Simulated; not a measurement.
Input and command of a calculation (plane waves; scalar-relativistic PAW potentials unless the input names others):

```yaml
crystal:
  lattice:
    - [4.5316549535, 0.0, 0.0]
    - [-2.2658274767, 3.924528311, 0.0]
    - [0.0, 0.0, 7.3761076027]
  atoms:
    - { symbol: Li, position: [0.6666666667, 0.3333333333, 0.3538893872] }
    - { symbol: Li, position: [0.3333333333, 0.6666666667, 0.6461106128] }
    - { symbol: Li, position: [0.0, 0.0, 0.5] }
    - { symbol: "Y", position: [0.0, 0.0, 0.0] }
    - { symbol: Bi, position: [0.6666666667, 0.3333333333, 0.7760495109] }
    - { symbol: Bi, position: [0.3333333333, 0.6666666667, 0.2239504891] }
basis:
  ecutwfc: 420
kpoints:
  mp_grid: { grid: [1, 1, 1] }
hamiltonian:
  xc: pbesol
scf:
  occupations: { method: gaussian, width: 0.1 }
  max_iter: 50
output:
  forces: true
  eigenvalues: true
  stress: true
```

```bash
dft run input.yaml --threads 1 --pin off --max-ram 1331MiB --backend cpu --events-out ev --progress --plain --runs-dir out
```

Abridged log:
```
Basis set: ecut = 420 eV, 2551 PW (Γ), exchange–correlation on 64×64×100 points (8 copies of the dense FFT grid, shifted against one another)
Bands: 31, of which v1, the nominal top of the filled ones, is band 25 counted from 1 (24 counted from 0)
Symmetry: 12 space group operations
k-points: 1
SCF iter   1: F=—  HF=-28880.061544 eV  |F-HF|=—  |Δ(HF+E_count)|=         —  Δρ=3.05e-2  dr2=3.71e0  ethr=1.77e-3  ⟨swp⟩=6.0  Hψ=144  notcnv=0
SCF iter   2: F=—  HF=-28879.386061 eV  |F-HF|=—  |Δ(HF+E_count)|=   6.75e-1  Δρ=1.83e-2  dr2=9.37e-1  ethr=1.77e-3  ⟨swp⟩=4.0  Hψ=63  notcnv=0  defer=1
SCF iter   3: F=—  HF=-28879.240659 eV  |F-HF|=—  |Δ(HF+E_count)|=   1.45e-1  Δρ=4.83e-3  dr2=5.63e-2  ethr=1.77e-3  ⟨swp⟩=2.0  Hψ=41  notcnv=0  defer=1
SCF iter   4: F=—  HF=-28879.260520 eV  |F-HF|=—  |Δ(HF+E_count)|=   1.99e-2  Δρ=1.19e-3  dr2=3.29e-3  ethr=1.13e-4  ⟨swp⟩=2.0  Hψ=43  notcnv=0  defer=1
SCF iter   5: F=—  HF=-28879.263418 eV  |F-HF|=—  |Δ(HF+E_count)|=   2.90e-3  Δρ=2.77e-4  dr2=1.31e-4  ethr=6.58e-6  ⟨swp⟩=2.0  Hψ=43  notcnv=0
automatic band count: iteration 5 solves 30 bands in place of 31: the levels show a gap, and the empty bands left out lie too high to hold charge; the band table lists the bands solved (type scf.n_extra_bands for more)
SCF iter   6: F=—  HF=-28879.263591 eV  |F-HF|=—  |Δ(HF+E_count)|=   1.74e-4  Δρ=8.80e-5  dr2=1.97e-5  ethr=2.61e-7  ⟨swp⟩=2.0  Hψ=51  notcnv=0
SCF iter   7: F=—  HF=-28879.263610 eV  |F-HF|=—  |Δ(HF+E_count)|=   1.90e-5  Δρ=2.64e-5  dr2=1.56e-6  ethr=3.93e-8  ⟨swp⟩=3.0  Hψ=66  notcnv=0
SCF iter   8: F=-28879.263612 eV  HF=-28879.263612 eV  |F-HF|=8.57e-8  |Δ(HF+E_count)|=   1.10e-6  Δρ=6.78e-6  dr2=9.47e-8  ethr=2.00e-10  ⟨swp⟩=4.0  Hψ=140  notcnv=0
SCF 1 converged in 8 iterations: F = -28879.263612 eV  dr2 = 9.47e-8
SCF converged after 8 iterations
Free energy (F): -28879.263612 eV
Harris-Foulkes:  -28879.263612 eV  (|F-HF|=8.57e-8)
Internal energy: -28879.262287 eV  (E = F + TS)
E sigma→0 (E₀):  -28879.262949 eV
Entropy (-TS):   -0.001324 eV (-0.221 meV/atom)
Fermi energy:    9.680940 eV
--- Forces (eV/Å), atoms counted from 1 ---
  atom   1  Li     0.00000000     0.00000000    -0.25451870
  atom   2  Li     0.00000000     0.00000000     0.25451870
  atom   3  Li     0.00000000     0.00000000     0.00000000
  atom   4  Y      0.00000000     0.00000000     0.00000000
  atom   5  Bi     0.00000000     0.00000000     2.01864985
  atom   6  Bi     0.00000000     0.00000000    -2.01864985
--- Stress (GPa, compression-positive) ---
       23.076273       0.000000       0.000000
        0.000000      23.076273       0.000000
        0.000000       0.000000       1.585620
  P = ⅓ Tr σ = 15.9127 GPa (159.127 kbar)
```

Q: What should be changed?

A: The fault is one k-point for a small cell (kpoints.mp_grid.grid: [9, 9, 6] → [1, 1, 1], the first being the value of the sound run). Setting it back cures it. The run converged all the same, with an energy at zero smearing 2.2 eV/atom above the reference's, pressure 15.91 GPa, largest force 2.019 eV/Å, gap on the mesh 0.43 eV, so convergence alone doesn't show that an input is right. A reference run from the same start on usual settings converged with pressure 1.41 GPa, largest force 0.971 eV/Å, no gap on the mesh.

Of two timed runs behind this (inputs of 6 atoms), the shorter took 1.4 s of wall time and the longer 17 s, on one thread (processor not recorded). For example: PBEsol single point, 17 s. The program was a development build.
